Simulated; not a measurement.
Input:

Input:
```yaml
crystal:
  lattice:
    - [6.6024881772, 0.0, 0.0]
    - [0.0, 4.0438343667, 0.0]
    - [0.0, 0.0, 7.5381170099]
  atoms:
    - { symbol: Zr, position: [0.0195839402, 0.25, 0.1875442207] }
    - { symbol: Zr, position: [0.9804160598, 0.75, 0.8124557793] }
    - { symbol: Zr, position: [0.4804160598, 0.75, 0.6875442207] }
    - { symbol: Zr, position: [0.5195839402, 0.25, 0.3124557793] }
    - { symbol: Ge, position: [0.7703571534, 0.25, 0.6172096783] }
    - { symbol: Ge, position: [0.2296428466, 0.75, 0.3827903217] }
    - { symbol: Ge, position: [0.7296428466, 0.75, 0.1172096783] }
    - { symbol: Ge, position: [0.2703571534, 0.25, 0.8827903217] }
    - { symbol: Ir, position: [0.150496377, 0.25, 0.5650257225] }
    - { symbol: Ir, position: [0.849503623, 0.75, 0.4349742775] }
    - { symbol: Ir, position: [0.349503623, 0.75, 0.0650257225] }
    - { symbol: Ir, position: [0.650496377, 0.25, 0.9349742775] }
kpoints:
  mp_grid: { grid: [6, 10, 6] }
  band_path:
    path:
      - [[0.0, 0.0, 0.0], [0.5, 0.0, 0.0], [0.5, 0.5, 0.0], [0.0, 0.5, 0.0], [0.0, 0.0, 0.0], [0.0, 0.0, 0.5], [0.5, 0.0, 0.5], [0.5, 0.5, 0.5], [0.0, 0.5, 0.5], [0.0, 0.0, 0.5]]  # Γ-X-S-Y-Γ-Z-U-R-T-Z
      - [[0.5, 0.0, 0.0], [0.5, 0.0, 0.5]]  # X-U
      - [[0.0, 0.5, 0.0], [0.0, 0.5, 0.5]]  # Y-T
      - [[0.5, 0.5, 0.0], [0.5, 0.5, 0.5]]  # S-R
    npoints: 9
hamiltonian:
  xc: r2scan
  pseudopotentials: { kind: paw }
scf:
  n_extra_bands: 24
  convergence: { dr2_threshold: 0.0000000001 }
  occupations: { method: gaussian, width: 0.05 }
checkpoint: { write: metal.run }
output:
  forces: true
  stress: true
  eigenvalues: true
  cutoff_correction: 700 eV
  dos:
    e_range: [-15.0, 12.0]
    de: 0.05
    nscf_kmesh: { grid: [10, 15, 9] }
    projected: { site_lists: { cell: [Ge, Ir, Zr] } }
```

Output (shortened):

```
Pseudopotential: Zr, paw, valence charge 12
Pseudopotential: Ge, paw, valence charge 14
Pseudopotential: Ir, paw, valence charge 17
Functional definition: r2SCAN
Crystal: 12 atoms, lattice volume = 201.263 Å³
Basis set: ecut = 500 eV, 5137 PW (Γ), exchange–correlation on 200×120×240 points (64 copies of the dense FFT grid, shifted against one another)
Bands: 110, of which v1, the nominal top of the filled ones, is band 86 counted from 1 (85 counted from 0)
Symmetry: 8 space group operations
Space group: Pnma (ITA 62), of the structure as read, at distance tolerance 5.9e-5 Å
k-points: 96 of 360
SCF iter   1: F=—  HF=-81798.190015 eV  |F-HF|=—  |Δ(HF+E_count)|=         —  Δρ=1.50e-2  dr2=9.38e-1  dr2_τ=3.13e-1  ethr=1.77e-3  ⟨swp⟩=5.0  Hψ=33210  notcnv=0  defer=871
preconditioner: auto → Kerker (q_TF=auto, 2.658 Å⁻¹)
SCF iter   2: F=—  HF=-81798.268578 eV  |F-HF|=—  |Δ(HF+E_count)|=   7.86e-2  Δρ=4.80e-3  dr2=4.37e-2  dr2_τ=3.98e-2  ethr=5.46e-4  ⟨swp⟩=3.0  Hψ=17966  notcnv=0  defer=1684
SCF iter   3: F=—  HF=-81798.280406 eV  |F-HF|=—  |Δ(HF+E_count)|=   1.18e-2  Δρ=2.64e-3  dr2=1.49e-2  dr2_τ=6.27e-4  ethr=2.54e-5  ⟨swp⟩=2.1  Hψ=15362  notcnv=0  defer=1684
SCF iter   4: F=—  HF=-81798.281499 eV  |F-HF|=—  |Δ(HF+E_count)|=   1.09e-3  Δρ=4.56e-4  dr2=5.17e-4  dr2_τ=3.15e-5  ethr=8.65e-6  ⟨swp⟩=2.0  Hψ=12145  notcnv=0  defer=1684
SCF iter   5: F=—  HF=-81798.281662 eV  |F-HF|=—  |Δ(HF+E_count)|=   1.62e-4  Δρ=1.86e-4  dr2=1.79e-4  dr2_τ=9.38e-6  ethr=3.00e-7  ⟨swp⟩=2.0  Hψ=16417  notcnv=0  defer=1684
SCF iter   6: F=—  HF=-81798.281679 eV  |F-HF|=—  |Δ(HF+E_count)|=   1.78e-5  Δρ=7.41e-5  dr2=1.42e-5  dr2_τ=1.30e-6  ethr=1.04e-7  ⟨swp⟩=2.0  Hψ=14083  notcnv=0  defer=1684
SCF iter   7: F=—  HF=-81798.281288 eV  |F-HF|=—  |Δ(HF+E_count)|=   3.92e-4  Δρ=3.71e-5  dr2=4.01e-6  dr2_τ=1.52e-7  ethr=8.27e-9  ⟨swp⟩=2.0  Hψ=14249  notcnv=0  defer=1684
SCF iter   8: F=—  HF=-81798.281289 eV  |F-HF|=—  |Δ(HF+E_count)|=   9.92e-7  Δρ=1.05e-5  dr2=3.34e-7  dr2_τ=2.45e-8  ethr=2.33e-9  ⟨swp⟩=2.0  Hψ=14975  notcnv=0  defer=1684
SCF iter  11: F=-81798.281289 eV  HF=-81798.281289 eV  |F-HF|=1.46e-11  |Δ(HF+E_count)|=   1.03e-9  Δρ=1.44e-7  dr2=7.00e-11  dr2_τ=2.31e-12  ethr=1.00e-12  ⟨swp⟩=8.4  Hψ=47481  notcnv=0
SCF 1 converged in 11 iterations: F = -81798.281289 eV  dr2 = 7.00e-11
NSCF: frozen V_eff on 112 k-points
NSCF: frozen V_eff on 240 k-points
SCF converged after 11 iterations
Free energy (F): -81798.281289 eV
Harris-Foulkes:  -81798.281289 eV  (|F-HF|=1.46e-11)
Internal energy: -81798.270601 eV  (E = F + TS)
E sigma→0 (E₀):  -81798.275945 eV
Entropy (-TS):   -0.010688 eV (-0.891 meV/atom)
Estimated correction to a cutoff of 700 eV: -0.027666 eV
Fermi energy:    17.953470 eV
--- Per-component energies (eV) ---
  E_band       = -1243.605723
  E_kinetic    = 4282.232084
  E_local      = -16364.942252  (includes V_loc(G=0)·N_el)
  E_nonlocal   = 2295.755334
  E_hartree    = 6727.219964
  E_xc         = -1931.220573
  E_vxc        = -2466.037164  (∫ρ·V_xc dr)
  E_paw        = -57024.507254  (= ΣΔE_a)
  E_vpaw       = -2594.441193  (= ΣTr[D̂ρ^β])
  E_aug_tail   = 0.000058  (compensation charges beyond the density's cutoff)
  E_vtau       = 149.387795  (kinetic-family band-sum trace: ∫τ·v_τ [+ j·A + Jᵃ·Aᵃ] dr)
  E_ewald      = -19776.538358
  E_core_change = -6.269604  (= ΣΔE_core)
  E_smearing   = -0.010688  (= −TS)
  E_closure    = 0.000000  (closes the sum)
  Σ components = -81798.281289   (vs F -81798.281289, Δ=0.00e0)
  [band-id]    e_kinetic+e_local+e_nonlocal+2·e_hartree+e_vxc+e_vpaw+e_augmentation_tail+e_vtau = -1243.605411   (vs E_band -1243.605723, Δ=3.12e-4)
--- Forces (eV/Å), atoms counted from 1 ---
  atom   1  Zr    -0.00010810     0.00000000    -0.00146867
  atom   2  Zr     0.00010810     0.00000000     0.00146867
  atom   3  Zr     0.00010810     0.00000000    -0.00146867
  atom   4  Zr    -0.00010810     0.00000000     0.00146867
  atom   5  Ge     0.00177532     0.00000000    -0.00118848
  atom   6  Ge    -0.00177532     0.00000000     0.00118848
  atom   7  Ge    -0.00177532     0.00000000    -0.00118848
  atom   8  Ge     0.00177532     0.00000000     0.00118848
  atom   9  Ir    -0.00027991     0.00000000    -0.00075029
  atom  10  Ir     0.00027991     0.00000000     0.00075029
  atom  11  Ir     0.00027991     0.00000000    -0.00075029
  atom  12  Ir    -0.00027991     0.00000000     0.00075029
  max |Σ_I F_I| component: 1.73e-17 eV/Å
--- Stress (GPa, compression-positive) ---
       -0.004206       0.000000       0.000000
        0.000000       0.003719       0.000000
        0.000000       0.000000       0.000034
  P = ⅓ Tr σ = -0.0002 GPa (-0.002 kbar)
--- Band table (eV; the first three rows and the last of 96) ---
  k-point 0: bands = ["-76.1927", "-76.1927", "-76.1865", "-76.1865", "-32.9097", "-32.8993", "-32.8959", "-32.8691", "-32.5232", "-32.5210", "-32.5133", "-32.5118", "-32.5091", "-32.4991", "-32.4981", "-32.4978", "-32.4321", "-32.4320", "-32.4316", …
  k-point 1: bands = ["-76.1927", "-76.1927", "-76.1865", "-76.1865", "-32.9127", "-32.9025", "-32.8903", "-32.8683", "-32.5254", "-32.5173", "-32.5141", "-32.5127", "-32.5088", "-32.4993", "-32.4981", "-32.4978", "-32.4321", "-32.4320", "-32.4312", …
  k-point 2: bands = ["-76.1927", "-76.1927", "-76.1865", "-76.1865", "-32.9153", "-32.9088", "-32.8808", "-32.8685", "-32.5255", "-32.5182", "-32.5138", "-32.5128", "-32.5069", "-32.5006", "-32.4980", "-32.4978", "-32.4320", "-32.4320", "-32.4301", …
  k-point 95: bands = ["-76.1896", "-76.1896", "-76.1896", "-76.1896", "-32.8889", "-32.8889", "-32.8889", "-32.8889", "-32.5259", "-32.5259", "-32.5259", "-32.5259", "-32.5038", "-32.5038", "-32.5038", "-32.5038", "-32.4246", "-32.4246", "-32.4246", …
```

Cost: roughly 19 core-minutes on shared cores.

The workflow started from a Materials Project entry (that database holds measured and hypothetical structures alike); the Crystallography Open Database copy checked does not list it. Its standing as an ambient phase is unchecked. Symmetry was held in the r²SCAN relaxation; its stability against distortions is not shown here. No spin polarisation was allowed. Spin–orbit coupling is left out wherever it is not named.

Potentials: the later of the program's two PAW sets.

The program is a plane-wave DFT code.
